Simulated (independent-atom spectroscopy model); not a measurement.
Calculated for a thin film: kinematic factor at the mean atomic weight, Rutherford cross section in the laboratory frame with L'Ecuyer screening, area = atoms × cross section. Energy loss, isotope splitting and nuclear resonances are left out, resolution is ideal, and atoms about as light as the ion give no peak. Conditions: 0.3 MeV ¹H ions, scattering angle 120°.

**Question.** Which composition gives this spectrum?

| energy (keV) | relative intensity |
| --- | --- |
| 248.3 | 14.9 |
| 281.6 | 32.2 |
| 290.0 | 100.0 |

In this model the signal per atom, relative to the largest, is 0.0427 for the peak at 248.3, 0.322 for the peak at 281.6, 1.00 for the peak at 290.0.

A. Y₂Ti₃O₈
B. Y₂Ti₂O₃
C. Y₂Ti₂O₇
D. Y₂TiO₁₄

**Answer.** C. Assignments: 248.3 O, 281.6 Ti, 290.0 Y. Intensity over signal per atom gives O 14.9/0.0427 ≈ 350, Ti 32.2/0.322 ≈ 100, Y 100.0/1.00 ≈ 100, in the ratio 7 : 2 : 2.
